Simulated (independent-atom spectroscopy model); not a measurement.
Simulated microprobe data: single-scattering Monte Carlo (8000 tracks, Dirac elastic cross sections, Joy-Luo stopping), k-ratios against notional pure-element standards, absorption on the way out, no fluorescence or Coster-Kronig feeding. H to Be give no line.

Q: At 15 keV and take-off angle 40° a compound of density 4.95 g/cm³ gives the k-ratios Co Kα 0.471, Si Kα 0.396. It holds only these elements. What is its simplest formula?

A: The composition follows by iterating the matrix correction: CoSi₂, with mass fractions Co 51.2 %, Si 48.8 %. The matrix corrections, mass fraction over k-ratio, are Co 1.09, Si 1.23; the escaping fractions of the generated X-rays are Co 0.98, Si 0.69.

Run: 0.57 s of CPU time on 1 thread of Intel(R) Xeon(R) Processor @ 2.60GHz (shared host), peak memory 0.87 GiB. The time includes the standards where they had not yet been cached.
